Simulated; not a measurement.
MgS (wurtzite, P6_3mc) under volume change, the unnamed program at the r²SCAN level (PAW), shape and atoms relaxed at each volume (the two cells nearest equilibrium, at ±3% in volume, met the relaxation's thresholds at once and kept the scaled equilibrium shape).

| V (Å³/atom) | E − E(relaxed) (meV/atom) | P (GPa) | gap on the k-mesh (eV) |
|---|---|---|---|
| 20.641 | 39.9 | 6.76 | 4.60 |
| 21.322 | 16.8 | 4.17 | 4.46 |
| 22.002 | 4.0 | 1.94 | 4.31 |
| 22.683 | 0.0 | 0.00 | 4.15 |
| 23.363 | 3.6 | -1.67 | 3.99 |
| 24.043 | 13.8 | -3.10 | 3.86 |
| 24.724 | 29.7 | -4.33 | 3.72 |

What does a third-order Birch–Murnaghan fit give for V₀, B₀ and B′?

V₀ = 22.68 Å³/atom, B₀ = 59.6 GPa, B′ = 3.9.

How does the gap respond to pressure, with one straight line in ln V fitted to all seven volumes and B₀ used for the conversion?

dE_g/d ln V ≈ -5.0 eV, so dE_g/dP = −(dE_g/d ln V)/B₀ ≈ 83 meV/GPa (for the gap sampled on this mesh).

The cell is a constructed one: a structure type filled with these elements; the Crystallography Open Database copy checked does not list it. COD files the formula under space group No. 225, so this cell is another polymorph or a model. Whether it is the stable phase at ambient conditions was not checked. The r²SCAN relaxation kept the symmetry of its start; its stability against distortions is not shown here.

Potentials: the later of the program's two PAW sets.
